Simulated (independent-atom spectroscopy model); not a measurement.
## Data sheet for Nb₂CS from an independent-atom model

Density 6.81 g/cm³ (from a DFT-relaxed cell); formula mass 230 g/mol; mass fractions Nb 80.8 %, C 5.2 %, S 13.9 %.

**Photon attenuation.** Calculated by the mixture rule from the Elam, Ravel and Sieber tables (narrow beam).

| hν (keV) | μ/ρ (cm²/g) | half-value layer (mm) | photo (%) | coherent (%) | incoherent (%) |
| --- | --- | --- | --- | --- | --- |
| 2.6 | 2177 | 0.000468 | 99.8 | 0.2 | 0.0 |
| 5 | 464.6 | 0.00219 | 99.3 | 0.7 | 0.0 |
| 15 | 23.80 | 0.0428 | 94.5 | 5.1 | 0.4 |
| 17.48 | 15.66 | 0.0650 | 93.1 | 6.3 | 0.6 |
| 40 | 10.04 | 0.101 | 95.8 | 3.0 | 1.2 |
| 47.6 | 6.246 | 0.163 | 94.3 | 3.6 | 2.0 |
| 97.3 | 0.9350 | 1.09 | 79.6 | 7.1 | 13.3 |
| 150 | 0.3532 | 2.88 | 58.8 | 8.7 | 32.6 |
| 356 | 0.1122 | 9.08 | 15.3 | 5.3 | 79.4 |
| 661.7 | 0.07472 | 13.6 | 4.7 | 2.4 | 92.9 |

**Electron mean free paths.** Calculated: TPP-2M for λ, Dirac partial waves of free atoms for elastic scattering, and the effective attenuation length L = λ(1 − 0.738 ω), ω being the single-scattering albedo. The TPP-2M gap parameter is set to 0, which shortens the paths if the solid is an insulator. Both formulas are extrapolated above 2 keV.

TPP-2M valence count per formula unit: 20; free-electron plasmon energy 22.2 eV.

```
energy (eV)  inelastic λ (nm)  elastic (nm)  transport (nm)  albedo  attenuation length (nm)
        200             0.635         0.309            1.01   0.387                    0.454
        224             0.674         0.330            1.10   0.380                    0.485
        225             0.675         0.331            1.10   0.379                    0.486
        300             0.798         0.392            1.38   0.366                    0.582
        500              1.11         0.522            2.24   0.331                    0.840
        700              1.41         0.629            3.25   0.303                     1.09
       3000              4.34          1.51            21.9   0.165                     3.81
      10000              11.8          3.45             137   0.079                     11.1
```

**X-ray optical constants.** With n = 1 − δ + iβ, δ and β are computed by summing Henke factors over the formula unit; they are rough near edges. The attenuation length counts photoabsorption alone, and no critical angle is given where β exceeds 0.3 δ.

| hν (eV) | δ | β | attenuation length (μm) | critical angle (°) |
| --- | --- | --- | --- | --- |
| 91.84 | 5.061e-02 | 5.884e-03 | 0.183 | 18.2 |
| 277 | 3.120e-03 | 6.868e-03 | 0.0519 | – |
| 392.4 | 4.115e-03 | 4.460e-03 | 0.0564 | – |
| 524.9 | 3.206e-03 | 2.234e-03 | 0.0842 | – |
| 1440 | 5.363e-04 | 8.323e-05 | 0.823 | 1.88 |
| 2984.3 | 1.306e-04 | 3.973e-05 | 0.832 | – |
| 5900 | 3.702e-05 | 3.370e-06 | 4.96 | 0.493 |
| 6403.8 | 3.141e-05 | 2.491e-06 | 6.19 | 0.454 |
| 9150 | 1.524e-05 | 6.482e-07 | 16.6 | 0.316 |
| 9251.7 | 1.490e-05 | 6.217e-07 | 17.2 | 0.313 |
| 9420 | 1.437e-05 | 5.808e-07 | 18.0 | 0.307 |

The total electron density is 1.86 per Å³.

**Photoelectron survey.** Simulated without chemical shifts from Dirac-Slater cross sections, dipole angular factors and TPP-2M paths; analyser transmission is flat. The TPP-2M gap parameter is set to 0, which shortens the paths if the solid is an insulator. At this photon energy non-dipole terms are ignored and TPP-2M is extrapolated. Listed are full shells bound by more than 14 eV, with kinetic energy above 150 eV and area above 1 % of the strongest (a doublet is listed only if both partners pass the cuts on binding and kinetic energy, and then whole if its stronger partner passes 1 %); Auger lines and the 2s levels of N, O and F are left out, and shallow levels are bands in real solids.

Conditions: photon energy 5414.7 eV, 60° between source and analyser.

```
binding energy (eV)  assignment  relative intensity
               30.8    Nb 4p3/2                 3.0
               32.6    Nb 4p1/2                 1.7
               56.4       Nb 4s                 2.9
              202.3    Nb 3d5/2                 4.5
              205.0    Nb 3d3/2                 3.2
              230.9        S 2s                 2.8
              360.6    Nb 3p3/2                20.8
              376.1    Nb 3p1/2                11.4
              466.6       Nb 3s                16.5
             2371.0    Nb 2p3/2               100.0
             2465.0    Nb 2p1/2                53.7
             2472.0        S 1s                27.7
             2698.0       Nb 2s                54.7
```
